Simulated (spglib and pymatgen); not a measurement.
## LiCrO2 in R-3m

Space group R-3m, hexagonal axes (No. 166); a = 2.919 Å, b = 2.919 Å, c = 14.253 Å, α = 90.00°, β = 90.00°, γ = 120.00°

| atom | site | symmetry | x | y | z |
|---|---|---|---|---|---|
| Li | 3a | -3m | 0.0000 | 0.0000 | 0.0000 |
| Cr | 3b | -3m | 0.0000 | 0.0000 | 0.5000 |
| O | 6c | 3m | 0.0000 | 0.0000 | 0.2419 |

Question: Decompose the zone-centre vibrations into irreducible representations and say which are IR or Raman active.

Answer: Point group -3m, 4 atoms in the primitive cell, 12 modes. Γ = A1g + Eg + 3A2u + 3Eu. Acoustic: A2u + Eu. IR active: 2A2u + 2Eu. Raman active: A1g + Eg. Silent: none. (Labels as in phonopy's character tables, standard setting.)

Question: Can this crystal be polar, piezoelectric or chiral, and how many independent tensor components has it?

Answer: 
| Quantity | Result |
|---|---|
| Point group | -3m |
| Centre of inversion | yes |
| Chiral (Sohncke) group | no |
| Spontaneous polarisation | forbidden |
| Dielectric tensor | 2 independent; non-zero ε11, ε22, ε33 |
| Piezoelectric tensor | all zero |
| Elastic tensor | 6 independent; non-zero C11, C12, C13, C14, C22, C23, C24, C33, C44, C55, C56, C66 |

(Cartesian frame: a along x, b in the xy plane; Voigt indices.)

The structure is the DFT-relaxed one (GGA, GGA+U or r2SCAN) of Materials Project entry mp-18793. Analysis: spglib and pymatgen, 0.01 Å.
